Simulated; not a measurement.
Input:

Input:
```yaml
crystal:
  lattice:
    - [2.98042, 0.0, 0.0]
    - [0.0, 2.98042, 0.0]
    - [0.0, 0.0, 2.98042]
  atoms:
    - { symbol: Cu, position: [0.0, 0.0, 0.0] }
    - { symbol: Pd, position: [0.5, 0.5, 0.5] }
kpoints:
  mp_grid: { grid: [14, 14, 14] }
hamiltonian:
  xc: r2scan
  pseudopotentials: { kind: paw }
scf:
  occupations: { method: gaussian, width: 0.1 }
relax:
  f_tol: 0.01
  max_steps: 60
  cell: { stress_tol: 0.015 }
output: { eigenvalues: true }
```

Output (shortened):

```
Pseudopotential: Cu, paw, valence charge 19
Pseudopotential: Pd, paw, valence charge 18
Functional definition: r2SCAN
Crystal: 2 atoms, lattice volume = 26.475 Å³
Basis set: ecut = 500 eV, 691 PW (Γ), exchange–correlation on 96×96×96 points (64 copies of the dense FFT grid, shifted against one another)
Bands: 23, of which v1, the nominal top of the filled ones, is band 19 counted from 1 (18 counted from 0)
Symmetry: 48 space group operations
Space group: Pm-3m (ITA 221), of the structure as read, at distance tolerance 3.0e-5 Å
k-points: 120 of 2744
SCF iter   1: F=—  HF=-13617.269488 eV  |F-HF|=—  |Δ(HF+E_count)|=         —  Δρ=3.93e-2  dr2=2.37e-1  dr2_τ=7.60e-3  ethr=1.77e-3  ⟨swp⟩=5.4  Hψ=11298  notcnv=0
preconditioner: auto → none
SCF iter   2: F=—  HF=-13617.341486 eV  |F-HF|=—  |Δ(HF+E_count)|=   7.20e-2  Δρ=5.68e-2  dr2=5.71e-1  dr2_τ=3.87e-3  ethr=6.41e-4  ⟨swp⟩=2.0  Hψ=6191  notcnv=0  defer=49  recentre
SCF iter   3: F=—  HF=-13617.246903 eV  |F-HF|=—  |Δ(HF+E_count)|=   9.46e-2  Δρ=1.94e-2  dr2=6.25e-2  dr2_τ=2.00e-3  ethr=6.41e-4  ⟨swp⟩=2.0  Hψ=4778  notcnv=0  defer=49
SCF iter   4: F=—  HF=-13617.239769 eV  |F-HF|=—  |Δ(HF+E_count)|=   7.13e-3  Δρ=5.59e-3  dr2=3.70e-3  dr2_τ=9.98e-5  ethr=1.69e-4  ⟨swp⟩=2.0  Hψ=4017  notcnv=0  defer=48
SCF iter   5: F=—  HF=-13617.239275 eV  |F-HF|=—  |Δ(HF+E_count)|=   4.93e-4  Δρ=1.60e-3  dr2=4.10e-4  dr2_τ=3.98e-6  ethr=9.99e-6  ⟨swp⟩=2.9  Hψ=4991  notcnv=0  defer=48
SCF iter   6: F=—  HF=-13617.239212 eV  |F-HF|=—  |Δ(HF+E_count)|=   6.29e-5  Δρ=1.01e-4  dr2=1.06e-6  dr2_τ=1.98e-7  ethr=1.11e-6  ⟨swp⟩=2.1  Hψ=3357  notcnv=0  defer=48
SCF iter   7: F=—  HF=-13617.239218 eV  |F-HF|=—  |Δ(HF+E_count)|=   5.44e-6  Δρ=2.91e-5  dr2=1.94e-7  dr2_τ=7.06e-9  ethr=2.70e-10  ⟨swp⟩=7.1  Hψ=12646  notcnv=0
SCF iter   8: F=-13617.239218 eV  HF=-13617.239218 eV  |F-HF|=1.52e-9  |Δ(HF+E_count)|=   6.34e-8  Δρ=5.43e-6  dr2=4.30e-9  dr2_τ=1.63e-10  ethr=2.70e-10  ⟨swp⟩=4.4  Hψ=9392  notcnv=0
SCF 1 converged in 8 iterations: F = -13617.239218 eV  dr2 = 4.30e-9
relax step   1: F+E_penalty+E_count = -13617.23921797 eV  Δ(F+E_penalty+E_count) = +0.000e0 eV  max|allowed force component| = 0.0 eV/Å  Δτ_max = 0.0000 Å  P = -0.120 GPa  Ω = 26.475 Å³  (8 SCF iters, dr2 threshold 1.00e-7 eV, accepted)
Crystal: 2 atoms, lattice volume = 26.457 Å³
iter 1 solved again at ethr=2.79e-8 eV; its pass at ethr=3.10e-3 eV (dr2=1.03e-5 eV) is discarded
SCF iter   1: F=—  HF=-13617.239228 eV  |F-HF|=—  |Δ(HF+E_count)|=         —  Δρ=2.08e-4  dr2=1.09e-5  dr2_τ=1.42e-5  ethr=2.79e-8  ⟨swp⟩=2.1  Hψ=11521  notcnv=0
preconditioner: auto → none
SCF iter   2: F=—  HF=-13617.239252 eV  |F-HF|=—  |Δ(HF+E_count)|=   2.45e-5  Δρ=2.45e-4  dr2=1.39e-5  dr2_τ=1.11e-6  ethr=2.79e-8  ⟨swp⟩=2.0  Hψ=4425  notcnv=0
SCF iter   3: F=—  HF=-13617.239249 eV  |F-HF|=—  |Δ(HF+E_count)|=   3.49e-6  Δρ=5.62e-5  dr2=4.95e-7  dr2_τ=2.43e-8  ethr=2.79e-8  ⟨swp⟩=2.0  Hψ=3880  notcnv=0
SCF iter   4: F=—  HF=-13617.239249 eV  |F-HF|=—  |Δ(HF+E_count)|=   4.08e-8  Δρ=4.35e-5  dr2=3.98e-7  dr2_τ=1.35e-8  ethr=1.34e-9  ⟨swp⟩=2.2  Hψ=4207  notcnv=0
SCF iter   5: F=—  HF=-13617.239249 eV  |F-HF|=—  |Δ(HF+E_count)|=   4.90e-8  Δρ=1.04e-5  dr2=3.84e-8  dr2_τ=1.45e-9  ethr=1.08e-9  ⟨swp⟩=2.3  Hψ=3543  notcnv=0
SCF iter   6: F=-13617.239249 eV  HF=-13617.239249 eV  |F-HF|=2.87e-9  |Δ(HF+E_count)|=  1.91e-10  Δρ=5.23e-6  dr2=4.43e-9  dr2_τ=2.79e-10  ethr=9.72e-11  ⟨swp⟩=4.0  Hψ=9161  notcnv=0
SCF 2 converged in 6 iterations: F = -13617.239249 eV  dr2 = 4.43e-9
relax step   2: F+E_penalty+E_count = -13617.23924878 eV  Δ(F+E_penalty+E_count) = -3.081e-5 eV  max|allowed force component| = 0.0 eV/Å  Δτ_max = 0.0000 Å  P = -0.002 GPa  Ω = 26.457 Å³  energy of the carried Pulay correction = +2.399e-5 eV  (6 SCF iters, …
Crystal: 2 atoms, lattice volume = 26.457 Å³
iter 1 solved again at ethr=1.26e-8 eV; its pass at ethr=3.10e-3 eV (dr2=4.68e-6 eV) is discarded
SCF iter   1: F=—  HF=-13617.239223 eV  |F-HF|=—  |Δ(HF+E_count)|=         —  Δρ=7.04e-6  dr2=6.51e-9  dr2_τ=3.29e-9  ethr=1.26e-8  ⟨swp⟩=3.4  Hψ=18492  notcnv=0
preconditioner: auto → none
SCF iter   2: F=—  HF=-13617.239217 eV  |F-HF|=—  |Δ(HF+E_count)|=   6.70e-6  Δρ=9.47e-6  dr2=1.43e-8  dr2_τ=2.59e-10  ethr=1.76e-11  ⟨swp⟩=2.0  Hψ=4990  notcnv=0
SCF iter   3: F=—  HF=-13617.239217 eV  |F-HF|=—  |Δ(HF+E_count)|=   2.37e-9  Δρ=3.41e-6  dr2=2.76e-9  dr2_τ=1.95e-10  ethr=1.76e-11  ⟨swp⟩=2.0  Hψ=4080  notcnv=0
SCF iter   4: F=—  HF=-13617.239217 eV  |F-HF|=—  |Δ(HF+E_count)|=  3.66e-10  Δρ=1.46e-6  dr2=1.95e-10  dr2_τ=6.62e-11  ethr=7.45e-12  ⟨swp⟩=2.2  Hψ=3382  notcnv=0
SCF iter   5: F=—  HF=-13617.239217 eV  |F-HF|=—  |Δ(HF+E_count)|=  1.91e-10  Δρ=3.66e-7  dr2=1.04e-11  dr2_τ=4.55e-12  ethr=1.00e-12  ⟨swp⟩=2.1  Hψ=3946  notcnv=0
SCF iter   6: F=—  HF=-13617.239217 eV  |F-HF|=—  |Δ(HF+E_count)|=  1.64e-11  Δρ=2.53e-7  dr2=8.75e-12  dr2_τ=6.50e-13  ethr=1.00e-12  ⟨swp⟩=1.0  Hψ=2760  notcnv=0
SCF iter   7: F=-13617.239217 eV  HF=-13617.239217 eV  |F-HF|=0.00e0  |Δ(HF+E_count)|=  1.82e-12  Δρ=3.99e-8  dr2=2.73e-13  dr2_τ=1.52e-14  ethr=1.00e-12  ⟨swp⟩=3.9  Hψ=10826  notcnv=0
SCF 3 converged in 7 iterations: F = -13617.239217 eV  dr2 = 2.73e-13
relax step   3: F+E_penalty+E_count = -13617.23921663 eV  Δ(F+E_penalty+E_count) = +3.215e-5 eV  max|allowed force component| = 0.0 eV/Å  Δτ_max = 0.0000 Å  P = -0.003 GPa  Ω = 26.457 Å³  stress off target by 3.10e-3 GPa  SCF on the basis re-selected at this …
basis re-selected at this cell: Δ(F+E_penalty+E_count) = +3.215e-5 eV, ΔP = -0.001 GPa vs the last step
the relaxation is at rest under the 48 symmetry operations that the run kept from its start: a minimum is not shown …
SCF converged after 7 iterations
Free energy (F): -13617.239217 eV
Harris-Foulkes:  -13617.239217 eV  (|F-HF|=0.00e0)
Internal energy: -13617.233677 eV  (E = F + TS)
E sigma→0 (E₀):  -13617.236447 eV
Entropy (-TS):   -0.005540 eV (-2.770 meV/atom)
Fermi energy:    17.937335 eV
--- Per-component energies (eV) ---
  E_band       = -523.453422
  E_kinetic    = 816.293525
  E_local      = -5880.014056  (includes V_loc(G=0)·N_el)
  E_nonlocal   = 616.345554
  E_hartree    = 2549.566975
  E_xc         = -243.953739
  E_vxc        = -356.862542  (∫ρ·V_xc dr)
  E_paw        = -5453.242735  (= ΣΔE_a)
  E_vpaw       = -844.356519  (= ΣTr[D̂ρ^β])
  E_aug_tail   = 0.000241  (compensation charges beyond the density's cutoff)
  E_vtau       = 26.006379  (kinetic-family band-sum trace: ∫τ·v_τ [+ j·A + Jᵃ·Aᵃ] dr)
  E_ewald      = -6021.476247
  E_core_change = -0.753195  (= ΣΔE_core)
  E_smearing   = -0.005540  (= −TS)
  E_closure    =  0.000000  (closes the sum)
  Σ components = -13617.239217   (vs F -13617.239217, Δ=0.00e0)
  [band-id]    e_kinetic+e_local+e_nonlocal+2·e_hartree+e_vxc+e_vpaw+e_augmentation_tail+e_vtau = -523.453468   (vs E_band -523.453422, Δ=-4.66e-5)
--- Forces (eV/Å), atoms counted from 1 ---
  atom   1  Cu     0.00000000     0.00000000     0.00000000
  atom   2  Pd     0.00000000     0.00000000     0.00000000
  max |Σ_I F_I| component: 0.0 eV/Å
--- Stress (GPa, compression-positive) ---
       -0.003105       0.000000       0.000000
        0.000000      -0.003105       0.000000
        0.000000       0.000000      -0.003105
  P = ⅓ Tr σ = -0.0031 GPa (-0.031 kbar)
--- Band table (eV; the first three rows and the last of 120) ---
  k-point 0: bands = ["-97.5527", "-68.1752", "-53.3843", "-53.3843", "-53.3843", "-33.0392", "-33.0392", "-33.0392", "10.0105", "13.2377", "13.2377", "15.4448", "15.4448", "15.4448", "16.7754", "16.7754", "17.8019", "17.8019", "17.8019", "27.4696", …
  k-point 1: bands = ["-97.5527", "-68.1749", "-53.3847", "-53.3843", "-53.3843", "-33.0443", "-33.0389", "-33.0389", "10.1135", "13.2782", "13.2908", "15.4434", "15.4434", "15.4715", "16.7340", "16.7920", "17.7086", "17.7086", "17.7726", "26.8178", …
  k-point 2: bands = ["-97.5526", "-68.1740", "-53.3859", "-53.3842", "-53.3842", "-33.0584", "-33.0378", "-33.0378", "10.4169", "13.3979", "13.4402", "15.4422", "15.4422", "15.5502", "16.6118", "16.8403", "17.4569", "17.4569", "17.6867", "25.3600", …
  k-point 119: bands = ["-97.5514", "-68.1555", "-53.3915", "-53.3915", "-53.3915", "-33.1203", "-33.1203", "-33.1203", "13.9075", "13.9075", "13.9075", "15.2862", "15.2862", "15.2862", "16.6462", "16.6462", "17.7122", "17.7122", "24.8983", "26.3523", …
--- Relaxed structure (2 steps of the walk, 2 accepted, 1 SCFs on fresh bases) ---
  F+E_penalty+E_count = -13617.23921663 eV   max|allowed force component| = 0.0 eV/Å   (the final SCF, on the basis selected at the relaxed cell)
  cell:  # Å, volume = 26.4569 Å³
    - [2.979748312894089, 0.0, 0.0]
    - [0.0, 2.979748312894089, 0.0]
    - [0.0, 0.0, 2.979748312894089]
  atoms:
    - { symbol: Cu, position: [0.0, 0.0, 0.0] }
    - { symbol: Pd, position: [0.49999999999999994, 0.49999999999999994, 0.49999999999999994] }
```

Cost: about 40 core-seconds (a rough figure) on shared cores.

The workflow started from a Materials Project entry (that database holds measured and hypothetical structures alike); the Crystallography Open Database files this formula in space group No. 221, but the cells were not matched. Whether it is the stable phase at ambient conditions was not checked. The r²SCAN relaxation kept the symmetry of its start; whether a distortion lowers the energy is not shown. No spin polarisation was allowed. Scalar-relativistic: spin–orbit coupling is off unless named, which matters more the heavier the elements.

Potentials: the later of the program's two PAW sets.

The program is a plane-wave DFT code.
